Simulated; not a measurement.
TiS$_{2}$:
```
TiS2
1.0
    3.35072     0.00000     0.00000
   -1.67536     2.90181     0.00000
    0.00000     0.00000     5.63748
Ti S
1 2
Cartesian
  0.00000   0.00000   0.00000
  1.67536   0.96727   1.42470
  0.00000   1.93454   4.21278
```

Relaxed with PBEsol. Special points in fractions of this cell's reciprocal vectors: Γ (0.000, 0.000, 0.000); M (0.500, 0.000, 0.000); K (0.333, 0.333, 0.000); A (0.000, 0.000, 0.500); L (0.500, 0.000, 0.500); H (0.333, 0.333, 0.500).

Question: List the band energies nearest the Fermi level at these points for PBEsol (plane waves, PAW).

Answer: In eV from the Fermi level; about four levels below and three above (degenerate sets whole), none deeper than 8.9 eV; points with the same levels are listed once.

| k | below | above |
|---|---|---|
| Γ | -5.64 -2.76 -2.76 | 0.03 0.22 0.22 |
| M | -3.04 -2.79 -2.65 -1.54 | 0.19 1.70 2.14 |
| K | -4.29 -4.29 -2.73 -2.73 -2.41 | 1.30 1.95 1.95 |
| A | -3.94 -2.71 -2.71 -2.66 | 0.02 0.02 0.52 0.52 |
| L | -2.85 -1.24 -1.16 -0.15 | 1.69 2.11 3.53 |
| H | -3.93 -3.20 -2.25 -2.25 | 1.32 1.54 1.54 |

Space group P-3m1 (CdI2 type). Symmetry was held in the PBEsol relaxation. The workflow began spin-polarised and lost its moments. A crystal of weakly bound layers computed without a dispersion correction: the cell and the soft elastic constants depend strongly on that.

Potentials: the earlier of the program's two PAW sets. The files were generated under PBE; for other functionals the program regenerates the frozen cores, and for LDA and PBEsol the local potential too.
